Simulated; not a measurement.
AgI:
```xyz
8
Lattice="4.4728 0.0000 0.0000 -2.2364 3.8736 0.0000 0.0000 0.0000 14.9693" Properties=species:S:1:pos:R:3 pbc="T T T"
Ag     0.0000     0.0000     4.8344
Ag     0.0000     0.0000    12.3190
Ag     2.2364     1.2912     6.3937
Ag     0.0000     2.5824    13.8783
I      0.0000     0.0000     0.2169
I      0.0000     0.0000     7.7015
I      2.2364     1.2912     3.5243
I      0.0000     2.5824    11.0089
```

Relaxed with DFT-r²SCAN+D4 with PAW potentials. Indices refer to the conventional cell of P6_3mc, a = 4.4728 Å, b = 4.4728 Å, c = 14.9693 Å, α = 90.00°, β = 90.00°, γ = 120.00°.

Task: Simulate the powder diffraction pattern (Cu Kα, λ = 1.54184 Å; lines above 1 %) up to 2θ = 90°.

Result: Simulated powder pattern, Cu Kα, λ = 1.54184 Å (kinematic, ideal powder, no thermal factors, no anomalous dispersion; the 30 strongest lines at most, above 1 %, up to 2θ = 90°):

| 2θ (°) | d (Å) | I/Imax (%) | hkl |
|---|---|---|---|
| 11.82 | 7.485 | 50 | (0002) |
| 22.96 | 3.874 | 27 | (1 0 -1 0) |
| 23.73 | 3.750 | 100 | (1 0 -1 1) |
| 23.78 | 3.742 | 18 | (0004) |
| 25.90 | 3.440 | 22 | (1 0 -1 2) |
| 29.19 | 3.060 | 5.0 | (1 0 -1 3) |
| 33.29 | 2.691 | 79 | (1 0 -1 4) |
| 37.99 | 2.369 | 42 | (1 0 -1 5) |
| 40.33 | 2.236 | 95 | (1 1 -2 0) |
| 42.17 | 2.143 | 13 | (1 1 -2 2) |
| 43.13 | 2.097 | 69 | (1 0 -1 6) |
| 46.91 | 1.937 | 3.8 | (2 0 -2 0) |
| 47.33 | 1.921 | 15 | (2 0 -2 1) |
| 47.35 | 1.920 | 16 | (1 1 -2 4) |
| 48.55 | 1.875 | 3.9 | (2 0 -2 2) |
| 48.63 | 1.872 | 4.7 | (1 0 -1 7) |
| 53.25 | 1.720 | 20 | (2 0 -2 4) |
| 56.60 | 1.626 | 13 | (2 0 -2 5) |
| 60.52 | 1.530 | 25 | (2 0 -2 6) |
| 60.59 | 1.528 | 4.4 | (1 0 -1 9) |
| 62.00 | 1.497 | 6.7 | (0 0 0 10) |
| 63.89 | 1.457 | 12 | (2 1 -3 1) |
| 67.03 | 1.396 | 5.4 | (1 0 -1 10) |
| 68.86 | 1.363 | 18 | (2 1 -3 4) |
| 71.77 | 1.315 | 12 | (2 1 -3 5) |
| 73.32 | 1.291 | 16 | (3 0 -3 0) |
| 73.80 | 1.284 | 5.1 | (1 0 -1 11) |
| 75.26 | 1.263 | 26 | (2 1 -3 6) |
| 76.59 | 1.244 | 22 | (1 1 -2 10) |
| 87.17 | 1.118 | 10 | (2 2 -4 0) |

The workflow started from a Materials Project entry (that database holds measured and hypothetical structures alike). Its sites differ from those of the usual phase in this space group: another stacking or structure type. The cell was relaxed with r²SCAN+D4 under the symmetry of its start; its stability against distortions is not shown here. The run is not spin-polarised. Scalar-relativistic: spin–orbit coupling is off unless named, which matters more the heavier the elements.

Potentials: the later of the program's two PAW sets.
